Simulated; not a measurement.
A plane-wave DFT run (scalar-relativistic PAW potentials unless the input names others): input and command.

```yaml
crystal:
  lattice:
    - [4.0665369323, 0.0, 0.0]
    - [-2.0332684662, 3.5217242888, 0.0]
    - [0.0, 0.0, 4.9921465061]
  atoms:
    - { symbol: Sr, position: [0.66666667, 0.33333333, 0.0] }
    - { symbol: Cu, position: [0.0, 0.0, 0.5] }
    - { symbol: Ge, position: [0.33333333, 0.66666667, 0.5] }
basis:
  ecutwfc: 420
kpoints:
  mp_grid: { grid: [12, 12, 10], kspacing: 0.3 }
hamiltonian:
  xc: pbesol
scf:
  occupations: { method: gaussian, width: 0.1 }
  max_iter: 100
output:
  forces: true
  eigenvalues: true
  stress: true
```

```bash
dft run input.yaml --threads 1 --pin off --max-ram 1331MiB --backend cpu --events-out ev --progress --plain --runs-dir out
```

**Question.** What is wrong with this input?

**Answer.** The program refuses it, because of a mesh typed together with a spacing (kpoints.mp_grid.kspacing: not typed → 0.3). Without that key it is accepted.

Abridged log:
```
Error: invalid value for `kpoints.mp_grid.kspacing`: mutually exclusive with `grid` — set one or the other
```